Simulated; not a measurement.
Input:

Input:
```yaml
crystal:
  lattice:
    - [3.1599160192, 0.0, 0.0]
    - [-1.5799580096, 2.7365675465, 0.0]
    - [0.0, 0.0, 4.9996766962]
  atoms:
    - { symbol: Hf, position: [0.3333333333, 0.6666666667, 0.75] }
    - { symbol: Hf, position: [0.6666666667, 0.3333333333, 0.25] }
kpoints:
  mp_grid: { grid: [15, 15, 8] }
basis: { xc_grid: 2 }
hamiltonian:
  xc: pbesol
  pseudopotentials: { paw: { folder: ./paw }, kind: paw }
scf:
  occupations: { method: gaussian, width: 0.1 }
relax:
  f_tol: 0.01
  max_steps: 60
  cell: { stress_tol: 0.008 }
output: { eigenvalues: true }
```

Output (shortened):

```
Pseudopotential: Hf, paw, valence charge 26
Functional definition: PBEsol
Crystal: 2 atoms, lattice volume = 43.234 Å³
Basis set: ecut = 420 eV, 845 PW (Γ), exchange–correlation on 48×48×72 points (8 copies of the dense FFT grid, shifted against one another)
Bands: 32, of which v1, the nominal top of the filled ones, is band 26 counted from 1 (25 counted from 0)
Symmetry: 24 space group operations
Space group: P63/mmc (ITA 194), of the structure as read, at distance tolerance 3.5e-5 Å
k-points: 135 of 1800
SCF iter   1: F=—  HF=-31197.858282 eV  |F-HF|=—  |Δ(HF+E_count)|=         —  Δρ=3.61e-2  dr2=6.74e-1  ethr=3.10e-3  ⟨swp⟩=5.3  Hψ=15121  notcnv=0
preconditioner: auto → Kerker (q_TF=auto, 2.814 Å⁻¹)
SCF iter   2: F=—  HF=-31197.710201 eV  |F-HF|=—  |Δ(HF+E_count)|=   1.48e-1  Δρ=2.27e-2  dr2=2.62e-1  ethr=1.30e-3  ⟨swp⟩=3.1  Hψ=8659  notcnv=0  defer=164
SCF iter   3: F=—  HF=-31197.656067 eV  |F-HF|=—  |Δ(HF+E_count)|=   5.41e-2  Δρ=9.65e-3  dr2=4.75e-2  ethr=5.03e-4  ⟨swp⟩=2.0  Hψ=7321  notcnv=0  defer=164
SCF iter   4: F=—  HF=-31197.607903 eV  |F-HF|=—  |Δ(HF+E_count)|=   4.82e-2  Δρ=3.07e-3  dr2=1.99e-3  ethr=9.13e-5  ⟨swp⟩=2.0  Hψ=8322  notcnv=0  defer=164
SCF iter   5: F=—  HF=-31197.608997 eV  |F-HF|=—  |Δ(HF+E_count)|=   1.09e-3  Δρ=6.50e-4  dr2=1.74e-4  ethr=3.83e-6  ⟨swp⟩=2.2  Hψ=6233  notcnv=0  defer=164
SCF iter   6: F=—  HF=-31197.609161 eV  |F-HF|=—  |Δ(HF+E_count)|=   1.64e-4  Δρ=1.40e-4  dr2=6.63e-6  ethr=3.35e-7  ⟨swp⟩=2.0  Hψ=7675  notcnv=0  defer=164
SCF iter   7: F=—  HF=-31197.609158 eV  |F-HF|=—  |Δ(HF+E_count)|=   2.89e-6  Δρ=3.22e-5  dr2=4.59e-7  ethr=1.28e-8  ⟨swp⟩=2.4  Hψ=7926  notcnv=0  defer=164
SCF iter   8: F=-31197.609158 eV  HF=-31197.609158 eV  |F-HF|=8.80e-9  |Δ(HF+E_count)|=   7.53e-8  Δρ=6.24e-6  dr2=1.78e-8  ethr=1.92e-10  ⟨swp⟩=11.6  Hψ=24039  notcnv=0
SCF 1 converged in 8 iterations: F = -31197.609158 eV  dr2 = 1.78e-8
relax step   1: F+E_penalty+E_count = -31197.60915806 eV  Δ(F+E_penalty+E_count) = +0.000e0 eV  max|allowed force component| = 1.203e-16 eV/Å  Δτ_max = 0.0000 Å  P = -0.055 GPa  Ω = 43.234 Å³  (8 SCF iters, dr2 threshold 1.00e-7 eV, accepted)
Crystal: 2 atoms, lattice volume = 43.183 Å³
iter 1 solved again at ethr=9.99e-10 eV; its pass at ethr=3.10e-3 eV (dr2=5.20e-7 eV) is discarded
SCF iter   1: F=—  HF=-31197.609191 eV  |F-HF|=—  |Δ(HF+E_count)|=         —  Δρ=6.21e-5  dr2=7.28e-7  ethr=9.99e-10  ⟨swp⟩=3.1  Hψ=23236  notcnv=0
preconditioner: auto → Kerker (q_TF=auto, 2.814 Å⁻¹)
SCF iter   2: F=—  HF=-31197.609180 eV  |F-HF|=—  |Δ(HF+E_count)|=   1.16e-5  Δρ=3.33e-5  dr2=2.75e-7  ethr=9.99e-10  ⟨swp⟩=2.0  Hψ=7282  notcnv=0
SCF iter   3: F=—  HF=-31197.609180 eV  |F-HF|=—  |Δ(HF+E_count)|=   3.79e-8  Δρ=1.33e-5  dr2=6.81e-8  ethr=5.29e-10  ⟨swp⟩=2.0  Hψ=6295  notcnv=0
SCF iter   4: F=-31197.609179 eV  HF=-31197.609179 eV  |F-HF|=6.29e-9  |Δ(HF+E_count)|=   2.78e-8  Δρ=5.40e-6  dr2=1.05e-8  ethr=8.83e-11  ⟨swp⟩=5.5  Hψ=18896  notcnv=0
SCF 2 converged in 4 iterations: F = -31197.609179 eV  dr2 = 1.05e-8
relax step   2: F+E_penalty+E_count = -31197.60917947 eV  Δ(F+E_penalty+E_count) = -2.141e-5 eV  max|allowed force component| = 2.405e-16 eV/Å  Δτ_max = 0.0000 Å  P = +0.081 GPa  Ω = 43.183 Å³  energy of the carried Pulay correction = +1.582e-5 eV  (4 SCF …
Crystal: 2 atoms, lattice volume = 43.214 Å³
iter 1 solved again at ethr=1.12e-10 eV; its pass at ethr=3.10e-3 eV (dr2=5.84e-8 eV) is discarded
SCF iter   1: F=—  HF=-31197.609190 eV  |F-HF|=—  |Δ(HF+E_count)|=         —  Δρ=2.75e-5  dr2=1.22e-7  ethr=1.12e-10  ⟨swp⟩=3.2  Hψ=23394  notcnv=0
preconditioner: auto → Kerker (q_TF=auto, 2.814 Å⁻¹)
SCF iter   2: F=-31197.609178 eV  HF=-31197.609178 eV  |F-HF|=1.85e-8  |Δ(HF+E_count)|=   1.14e-5  Δρ=1.19e-5  dr2=2.23e-8  ethr=5.32e-11  ⟨swp⟩=4.3  Hψ=22146  notcnv=0
SCF 3 converged in 2 iterations: F = -31197.609178 eV  dr2 = 2.23e-8
relax step   3: F+E_penalty+E_count = -31197.60917846 eV  Δ(F+E_penalty+E_count) = +1.016e-6 eV  max|allowed force component| = 3.146e-16 eV/Å  Δτ_max = 0.0000 Å  P = +0.000 GPa  Ω = 43.214 Å³  energy of the carried Pulay correction = +6.129e-6 eV  (2 SCF …
Crystal: 2 atoms, lattice volume = 43.214 Å³
iter 1 solved again at ethr=3.75e-9 eV; its pass at ethr=3.10e-3 eV (dr2=1.95e-6 eV) is discarded
SCF iter   1: F=—  HF=-31197.609183 eV  |F-HF|=—  |Δ(HF+E_count)|=         —  Δρ=1.15e-5  dr2=2.17e-8  ethr=3.75e-9  ⟨swp⟩=5.2  Hψ=33690  notcnv=0
preconditioner: auto → Kerker (q_TF=auto, 2.814 Å⁻¹)
SCF iter   2: F=—  HF=-31197.609172 eV  |F-HF|=—  |Δ(HF+E_count)|=   1.13e-5  Δρ=6.49e-6  dr2=8.15e-9  ethr=4.18e-11  ⟨swp⟩=2.4  Hψ=7813  notcnv=0
SCF iter   3: F=—  HF=-31197.609172 eV  |F-HF|=—  |Δ(HF+E_count)|=   1.24e-9  Δρ=2.45e-6  dr2=2.08e-9  ethr=1.57e-11  ⟨swp⟩=2.0  Hψ=7826  notcnv=0
SCF iter   4: F=—  HF=-31197.609172 eV  |F-HF|=—  |Δ(HF+E_count)|=   1.04e-9  Δρ=9.15e-7  dr2=3.87e-10  ethr=4.00e-12  ⟨swp⟩=2.6  Hψ=8631  notcnv=0
SCF iter   5: F=—  HF=-31197.609172 eV  |F-HF|=—  |Δ(HF+E_count)|=  2.69e-10  Δρ=2.88e-7  dr2=4.55e-11  ethr=7.45e-13 (applied; sched 1.00e-12)  ⟨swp⟩=2.0  Hψ=6738  notcnv=0
SCF iter   6: F=—  HF=-31197.609172 eV  |F-HF|=—  |Δ(HF+E_count)|=  3.64e-12  Δρ=9.22e-8  dr2=5.05e-12  ethr=8.76e-14 (applied; sched 1.00e-12)  ⟨swp⟩=2.4  Hψ=7451  notcnv=0
SCF iter   7: F=-31197.609172 eV  HF=-31197.609172 eV  |F-HF|=1.09e-11  |Δ(HF+E_count)|=  3.64e-12  Δρ=1.82e-8  dr2=1.83e-13  ethr=1.00e-12  ⟨swp⟩=6.1  Hψ=24349  notcnv=0
SCF 4 converged in 7 iterations: F = -31197.609172 eV  dr2 = 1.83e-13
relax step   4: F+E_penalty+E_count = -31197.60917204 eV  Δ(F+E_penalty+E_count) = +6.414e-6 eV  max|allowed force component| = 1.480e-16 eV/Å  Δτ_max = 0.0000 Å  P = +0.000 GPa  Ω = 43.214 Å³  stress off target by 4.16e-4 GPa  SCF on the basis re-selected at …
basis re-selected at this cell: Δ(F+E_penalty+E_count) = +6.414e-6 eV, ΔP =  0.000 GPa vs the last step
the relaxation is at rest under the 24 symmetry operations that the run kept from its start: a minimum is not shown …
SCF converged after 7 iterations
Free energy (F): -31197.609172 eV
Harris-Foulkes:  -31197.609172 eV  (|F-HF|=1.09e-11)
Internal energy: -31197.601758 eV  (E = F + TS)
E sigma→0 (E₀):  -31197.605465 eV
Entropy (-TS):   -0.007414 eV (-3.707 meV/atom)
Fermi energy:    18.712544 eV
--- Per-component energies (eV) ---
  E_band       = 14.713250
  E_kinetic    = 820.892215
  E_local      = -12450.750292  (includes V_loc(G=0)·N_el)
  E_nonlocal   = 129.165739
  E_hartree    = 6073.809993
  E_xc         = -529.935807
  E_vxc        = -510.094802  (∫ρ·V_xc dr)
  E_paw        = -15151.019507  (= ΣΔE_a)
  E_vpaw       = -122.119798  (= ΣTr[D̂ρ^β])
  E_aug_tail   = 0.000185  (compensation charges beyond the density's cutoff)
  E_ewald      = -10092.266395
  E_core_change = 2.502112  (= ΣΔE_core)
  E_smearing   = -0.007414  (= −TS)
  E_closure    = 0.000000  (closes the sum)
  Σ components = -31197.609172   (vs F -31197.609172, Δ=0.00e0)
  [band-id]    e_kinetic+e_local+e_nonlocal+2·e_hartree+e_vxc+e_vpaw+e_augmentation_tail = 14.713232   (vs E_band 14.713250, Δ=-1.83e-5)
--- Forces (eV/Å), atoms counted from 1 ---
  atom   1  Hf     0.00000000     0.00000000     0.00000000
  atom   2  Hf     0.00000000     0.00000000     0.00000000
  max |Σ_I F_I| component: 3.70e-17 eV/Å
--- Stress (GPa, compression-positive) ---
        0.000416       0.000000       0.000000
        0.000000       0.000416       0.000000
        0.000000       0.000000      -0.000358
  P = ⅓ Tr σ = 0.0002 GPa (0.002 kbar)
--- Band table (eV; the first three rows and the last of 135) ---
  k-point 0: bands = ["-43.1235", "-43.0394", "-12.3104", "-11.4718", "-11.4718", "-11.3273", "-11.3270", "-11.3270", "6.9385", "6.9765", "6.9775", "6.9775", "6.9789", "6.9789", "6.9844", "6.9915", "6.9915", "7.0002", "7.0213", "7.0213", "7.0677", "7.0717", …
  k-point 1: bands = ["-43.1203", "-43.0426", "-12.2756", "-11.4663", "-11.4663", "-11.3677", "-11.3325", "-11.3325", "6.9390", "6.9675", "6.9675", "6.9785", "6.9802", "6.9863", "6.9863", "6.9912", "6.9912", "7.0016", "7.0246", "7.0246", "7.0678", "7.0715", …
  k-point 2: bands = ["-43.1113", "-43.0518", "-12.1755", "-11.4813", "-11.4507", "-11.4507", "-11.3483", "-11.3483", "6.9410", "6.9605", "6.9605", "6.9713", "6.9761", "6.9761", "6.9836", "7.0025", "7.0048", "7.0048", "7.0291", "7.0291", "7.0683", "7.0711", …
  k-point 134: bands = ["-43.0341", "-43.0341", "-12.0808", "-12.0808", "-11.8428", "-11.8428", "-11.4797", "-11.4797", "6.9736", "6.9736", "6.9770", "6.9770", "6.9891", "6.9891", "6.9971", "6.9971", "6.9984", "6.9984", "7.0010", "7.0010", "7.0479", "7.0479", …
--- Relaxed structure (3 steps of the walk, 3 accepted, 1 SCFs on fresh bases) ---
  F+E_penalty+E_count = -31197.60917204 eV   max|allowed force component| = 1.480e-16 eV/Å   (the final SCF, on the basis selected at the relaxed cell)
  cell:  # Å, volume = 43.2136 Å³
    - [3.16046699109402, 0.0, 0.0]
    - [-1.58023349554701, 2.7370447021095883, 0.0]
    - [0.0, 0.0, 4.995599136616373]
  atoms:
    - { symbol: Hf, position: [0.3333333333333333, 0.6666666666666666, 0.7499999999999999] }
    - { symbol: Hf, position: [0.6666666666666666, 0.3333333333333333, 0.25] }
```

Cost: around 40 core-seconds (rough) on shared cores.

Space group P6_3/mmc (hcp (Mg type)). Symmetry was held in the PBEsol relaxation. The run is not spin-polarised. Spin–orbit coupling is left out wherever it is not named.

Potentials: the earlier of the program's two PAW sets. The files were generated under PBE; for other functionals the program regenerates the frozen cores, and for LDA and PBEsol the local potential too.

The program is a plane-wave DFT code.
